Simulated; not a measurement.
**Computed frozen-phonon scan: hypothetical NbAs (CsCl type)**

hypothetical NbAs (CsCl type)

```xyz
2
Lattice="3.2178 0.0000 0.0000 0.0000 3.2178 0.0000 0.0000 0.0000 3.2178" Properties=species:S:1:pos:R:3 pbc="T T T"
Nb     0.0000     0.0000     0.0000
As     1.6089     1.6089     1.6089
```

A phonon eigenvector at Γ is frozen into this cell: atom i moves by Q times the vector below, so Q is the largest atomic displacement, in Å. The cell is held. It is one choice among 3 degenerate patterns.

| atom | x | y | z |
|---|---|---|---|
| Nb1 | 0.000 | 0.000 | -0.806 |
| As2 | 0.000 | 0.000 | 1.000 |

The numbers are results of PBE (plane waves to 420 eV, PAW, scalar-relativistic), not measurements. k mesh 14×14×14 (Γ-centred), Fermi-Dirac smearing 0.05 eV. E stands for the smeared free energy. Compression counts positive. With partly filled bands, energies and forces of such displacements shift with the k mesh and the smearing. NbAs is run without spin polarisation. NbAs was placed on the CsCl prototype; in this space group it isn't among the measured cells at hand, so it is a hypothetical phase, unless it forms under other conditions. NbAs was relaxed with its symmetry unable to fall. ΔE is measured from the undisplaced structure.

| Q (Å) | ΔE (eV/cell) | −dE/dQ from forces (eV/Å) | P (GPa) |
|---|---|---|---|
| -0.100 | 0.066 | 1.357 | 1.8 |
| -0.083 | 0.046 | 1.114 | 1.2 |
| -0.067 | 0.029 | 0.881 | 0.8 |
| -0.050 | 0.017 | 0.657 | 0.4 |
| -0.033 | 0.007 | 0.440 | 0.2 |
| -0.017 | 0.002 | 0.221 | 0.0 |
| 0.000 | 0.000 | 0.000 | 0.0 |
| 0.017 | 0.002 | -0.221 | 0.0 |
| 0.033 | 0.007 | -0.440 | 0.2 |
| 0.050 | 0.017 | -0.657 | 0.4 |
| 0.067 | 0.029 | -0.881 | 0.8 |
| 0.083 | 0.046 | -1.114 | 1.2 |
| 0.100 | 0.066 | -1.357 | 1.8 |

Summary:

The energy at Q = 0.100 Å is 66 meV/cell. Space group of the distorted cell: P4mm (No. 99), lowered from Pm-3m. Symmetry of the curve: even: the same for both signs. Shape of the curve: a single well with its minimum at or next to zero displacement. Harmonic wavenumber from the curvature (finite differences): 163 cm⁻¹. Wavenumber by perturbation theory (DFPT, on the same k mesh): 163 cm⁻¹.

(For displaced atoms, the force is minus the slope of the energy, and its curvature is a force constant, which sets phonon frequencies.)
